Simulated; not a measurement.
ZnS:
```
ZnS
1.0
    3.80958     0.00000     0.00000
   -1.90479     3.29920     0.00000
    0.00000     0.00000    24.91235
Zn S
8 8
Direct
  0.33333   0.66667   0.75003
  0.66667   0.33333   0.25003
  0.33333   0.66667   0.12494
  0.66667   0.33333   0.62494
  0.00000   0.00000   0.00004
  0.00000   0.00000   0.50004
  0.66667   0.33333   0.87516
  0.33333   0.66667   0.37516
  0.00000   0.00000   0.59372
  0.00000   0.00000   0.09372
  0.66667   0.33333   0.96881
  0.33333   0.66667   0.46881
  0.33333   0.66667   0.21862
  0.66667   0.33333   0.71862
  0.66667   0.33333   0.34388
  0.33333   0.66667   0.84388
```

Relaxed with r²SCAN.

### Question
Give charges and volumes of the independent atoms from Bader basins, plane-wave PAW r²SCAN.

### Answer


| atom | Bader charge (e) | Bader volume (Å³) |
|---|---|---|
| Zn1 | +0.97 | 13.2 |
| Zn3 | +0.96 | 13.1 |
| Zn5 | +0.96 | 13.1 |
| Zn7 | +0.97 | 13.0 |
| S9 | -0.96 | 26.0 |
| S11 | -0.96 | 26.0 |
| S13 | -0.97 | 25.9 |
| S15 | -0.97 | 26.2 |

Space group P6_3mc. The workflow started from a Materials Project entry (that database holds measured and hypothetical structures alike). Its sites differ from those of the usual phase in this space group: another stacking or structure type. The r²SCAN relaxation kept the symmetry of its start; whether a distortion lowers the energy is not shown.

Potentials: the later of the program's two PAW sets.
